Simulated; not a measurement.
A starting guess for GeMo:

```xyz
2
Lattice="3.1704 0.0000 0.0000 0.0000 3.1704 0.0000 0.0000 0.0000 3.1704" Properties=species:S:1:pos:R:3 pbc="T T T"
Mo     0.0000     0.0000     0.0000
Ge     1.5852     1.5852     1.5852
```

Task: What pressure does PBEsol in a plane-wave PAW code find here?

Result: -12.9 GPa.

Task: Cell and atoms are relaxed under the start's symmetry. What changes?

Result: The volume shrinks by 7.1 % and the energy changes by -48 meV/atom; space group Pm-3m. Structure at the end of this first relaxation, on a coarse k-mesh:
```xyz
2
Lattice="3.0939 0.0000 0.0000 0.0000 3.0939 0.0000 0.0000 0.0000 3.0939" Properties=species:S:1:pos:R:3 pbc="T T T"
Mo     0.0000     0.0000     0.0000
Ge     1.5469     1.5469     1.5469
```

A made-up cell: these elements were put on the sites of a structure type; neither database checked (COD, Materials Project) lists it. Its standing as an ambient phase is unchecked. Symmetry was held in the PBEsol relaxation; its stability against distortions is not shown here. No spin polarisation was allowed.

Potentials: the earlier of the program's two PAW sets. The files were generated under PBE; for other functionals the program regenerates the frozen cores, and for LDA and PBEsol the local potential too.
